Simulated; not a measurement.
zincblende-structured FrBr

Method: PBE, scalar-relativistic; no spin polarisation; PAW, 600 eV, Γ-centred 6×6×6 mesh, 0.05 eV Gaussian smearing; PAW files: the program's generated set soft_2.

```
CELL_PARAMETERS angstrom
0.00000 4.17828 4.17828
4.17828 0.00000 4.17828
4.17828 4.17828 0.00000
ATOMIC_POSITIONS crystal
Fr 0.00000 0.00000 0.00000
Br 0.25000 0.25000 0.25000
```

The cell came from substitution into a structure type; whether the compound takes it is for experiment to say.

Cell and atoms are those of this level's equilibrium.

Elastic constants come from the stress of slightly strained cells with relaxed atoms, in GPa, Voigt order xx, yy, zz, yz, xz, xy in the Cartesian frame of the vectors above.

```
7.05 6.46 6.46 0.00 0.00 0.00
6.46 7.05 6.46 0.00 0.00 0.00
6.46 6.46 7.05 0.00 0.00 0.00
0.00 0.00 0.00 1.39 0.00 0.00
0.00 0.00 0.00 0.00 1.39 0.00
0.00 0.00 0.00 0.00 0.00 1.39
```

Task: Work out the Voigt, Reuss and Hill moduli.

Result: Voigt: K = (C11 + C22 + C33 + 2(C12 + C13 + C23))/9 = 6.7 GPa, G = (C11 + C22 + C33 − C12 − C13 − C23 + 3(C44 + C55 + C66))/15 = 1.0 GPa. Reuss, from the compliances S = C⁻¹: K = 6.7 GPa, G = 0.6 GPa. Hill means: K = 6.7 GPa, G = 0.8 GPa.

Task: And Young's modulus, Poisson's ratio, Pugh's ratio and the anisotropy?

Result: E = 9KG/(3K + G) = 2.2 GPa, ν = (3K − 2G)/(6K + 2G) = 0.45, K/G = 8.81 (over the 1.75 that Pugh's rule, made for metals, takes as the line between brittle and ductile), universal anisotropy index 5G_V/G_R + K_V/K_R − 6 = 3.5. The eigenvalues of C are 0.6, 0.6, 1.4, 1.4, 1.4, 20.0 GPa, all positive.

Task: What sound velocities and Debye temperature follow for a polycrystal?

Result: With a density of 3.448 g/cm³ (mean mass 151.5 u, 72.94 Å³/atom), K = 6.66 and G = 0.75 GPa from the unrounded constants, v_l = √((K + 4G/3)/ρ) = 1490 m/s and v_t = √(G/ρ) = 470 m/s. The mean [(1/v_l³ + 2/v_t³)/3]^(−1/3) is 530 m/s, and θ_D = (ħ/k_B)(6π²/V)^(1/3) v_m ≈ 38 K, with V the volume an atom. This is the low-temperature, elastic estimate.

The equation of state, an independent route, gives B0 = 6.6 GPa, against 6.7 GPa here.

These numbers lack spin–orbit coupling.

Wall-clock times with 2 atoms in the input, where recorded: PBE single point (8 runs), 5.6 to 44 s each; PBE elastic-constant run, 1.8 min. They ran on 2 threads (processor not recorded). Launch command: `dft run input.yaml --threads 2 --pin off --max-ram 3072MiB --backend cpu --events-out ev --progress --plain --runs-dir out`. The times give a sense of scale, and aren't a controlled comparison. The program was a development build.
